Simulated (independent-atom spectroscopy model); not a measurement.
X-ray reflectivity of InSb / Al₂O₃

Calculated: specular X-ray reflectivity by Parratt recursion with Névot-Croce roughness and Henke factors; no beam divergence or background; θ is the grazing angle of incidence, not 2θ. Photon energy 8047.8 eV; layers from the top.

| layer | density (g/cm³) | thickness (nm) | roughness of its top (nm) |
| --- | --- | --- | --- |
| InSb | 5.4 | 18 | 0.57 |
| Al₂O₃ | 3.95 | substrate | 0.82 |

(θ (°), log₁₀ R): (0.100, -0.03), (0.150, -0.05), (0.200, -0.08), (0.250, -0.13), (0.300, -0.33), (0.350, -0.80), (0.400, -1.45), (0.450, -1.62), (0.500, -1.77), (0.550, -2.12), (0.600, -2.43), (0.650, -2.47), (0.700, -2.54), (0.750, -2.76), (0.800, -3.05), (0.850, -3.14), (0.900, -3.14), (0.950, -3.25), (1.000, -3.49), (1.050, -3.68), (1.100, -3.70), (1.150, -3.73), (1.200, -3.87), (1.250, -4.08), (1.300, -4.21), (1.350, -4.22), (1.400, -4.27), (1.450, -4.42), (1.500, -4.60), (1.550, -4.70), (1.600, -4.72), (1.650, -4.80), (1.700, -4.95), (1.750, -5.10), (1.800, -5.18), (1.850, -5.23), (1.900, -5.32), (1.950, -5.46), (2.000, -5.59), (2.050, -5.67)

The reflectivity stays below one half from 0.3° on. Away from its ends the grid shows no minima deeper than 0.02 in log₁₀ R, and log₁₀ R is -5.7 at 2.05°.
